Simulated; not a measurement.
Monolayer Co (flat triangular-type, P6/mmm in the vacuum cell, 1 atoms) under equal strain ε along x and y, atoms relaxed, PBE (plane waves, PAW). Strained cells keep size and symmetry, so buckling is not allowed; words on stability below refer to the unstrained layer.

```
ε (%)  tension xx (N/m)
-----  ----------------
-4                    ?
-2                -3.13
0                  0.00
2                  2.63
4                  4.74
```

Fit the shown tensions and predict the withheld one.

A parabola gives σ = 0.00 + 144.0ε + (-638)ε² N/m, whose slope estimates C11 + C12. At ε = -0.04 that is -6.78 N/m. The run itself gave -6.98 N/m.

The layer was typed in or built on a layer type; whether it exists free-standing was not checked. It is flat by the symmetry kept. Symmetry was held in the PBE relaxation; whether a distortion lowers the energy is not shown. Magnetic state: ferromagnetic, chosen from 2 collinear starts compared on coarse meshes (ties went to the first, and starts can fall back to one state), not a proven ground state.

Potentials: the later of the program's two PAW sets.
